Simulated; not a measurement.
The relaxed structure here is a generated cell of P: the first start was made by placing the elements on the sites of a structure type, and the end was not matched to a known phase here, so it may be hypothetical. Known forms of P include space group No. 64.

A relaxed structure of P. Space group Immm (No. 71). Method: PBEsol (plane waves to 420 eV, PAW, scalar-relativistic).

Space group Immm (No. 71); a = 4.8896 Å, b = 5.0275 Å, c = 7.8801 Å, α = β = γ = 90.00°

```csv
atom,site,symmetry,x,y,z
P,4g,m2m,0.0000,0.2083,0.0000
P,4i,mm2,0.0000,0.0000,0.3536
P,4j,mm2,0.0000,0.5000,0.2230
```
(The calculation used a cell of 6 atoms; values per cell refer to that cell.)

- Volume per atom = 16.14 Å³
- Band gap = no gap (metallic)
- Density of states at the Fermi level = about 0.47 states/eV/atom (0.05 eV Fermi–Dirac broadening, 13×13×13 k-mesh)
- Shortest distances = P–P 2.09 Å
- k-mesh = 13×13×13

Band energies at high-symmetry points (eV from the Fermi level; labels of this space group; no spin-orbit coupling), from −5 eV up to 2.5 eV:

```tsv
point	energies
Γ	-3.42 -2.52 -1.80 -1.17 1.65 2.15
X	-4.79 -4.07 -3.71 -3.13 -3.03 -2.19 -1.07 -0.54 -0.52 -0.11 1.59 1.71
F2	-4.91 -4.04 -3.73 -3.12 -0.87 -0.84 -0.54 -0.45 0.32 2.30
Σ0	-4.91 -4.04 -3.73 -3.12 -0.87 -0.84 -0.54 -0.45 0.32 2.30
Y0	-4.41 -4.13 -3.32 -2.77 -2.28 -0.92 0.16 0.55 1.13 1.64 1.80
U0	-4.41 -4.13 -3.32 -2.77 -2.28 -0.92 0.16 0.55 1.13 1.64 1.80
R	-3.79 -2.90 -2.55 -2.19 -1.77 -0.57 0.90 1.49 1.59 2.36
W	-4.13 -2.36 -2.26 -1.16 -1.03 -0.78 -0.76 -0.01 0.94 1.21 1.40 1.99
```

No spin polarisation in the result.

The run could not lose the symmetry of its start, so the end can be a saddle point.

It was reached from a disturbed copy of a P6/mmm (No. 191) cell, against which it lies -0.10 eV/atom.
